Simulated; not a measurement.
CaI$_{2}$:
```
CaI2
1.0
    4.54350     0.00000     0.00000
   -2.27175     3.93479     0.00000
    0.00000     0.00000     7.87067
Ca I
1 2
Direct
  0.00000   0.00000   0.00000
  0.33333   0.66667   0.22402
  0.66667   0.33333   0.77598
```

Relaxed with PBE. Special points in fractions of this cell's reciprocal vectors: Γ (0.000, 0.000, 0.000); M (0.500, 0.000, 0.000); K (0.333, 0.333, 0.000); A (0.000, 0.000, 0.500); L (0.500, 0.000, 0.500); H (0.333, 0.333, 0.500).

Question: List the band energies nearest the valence-band maximum at these points for plane-wave PAW PBE.

Answer: In eV from the valence-band maximum; about four levels below and three above (degenerate sets whole), none deeper than 8.9 eV; points with the same levels are listed once.

```tsv
k	below	above
Γ	-0.65 -0.65 -0.04 0.00 0.00	4.38 4.65 4.65
M	-0.84 -0.68 -0.67 -0.61	3.90 5.40 5.56
K	-1.49 -1.49 -0.95 -0.73 -0.73	4.84 5.13 5.13
A	-0.63 -0.63 -0.57 -0.03 -0.03	4.55 4.63 4.63
L	-0.67 -0.66 -0.63 -0.59	3.92 5.39 5.55
H	-1.60 -1.60 -1.05 -0.57 -0.57	4.96 5.06 5.06
```

Space group P-3m1 (CdI2 type). The workflow started from an entry of the Crystallography Open Database (COD). Whether it is the stable phase at ambient conditions was not checked. Symmetry was held in the PBE relaxation; its stability against distortions is not shown here. The volume lies over 15 % above that of the usual cell of this phase: another minimum, or an error of the functional. A crystal of weakly bound layers computed without a dispersion correction: the cell and the soft elastic constants depend strongly on that. Scalar-relativistic: spin–orbit coupling is off unless named, which matters more the heavier the elements.

Potentials: the later of the program's two PAW sets.
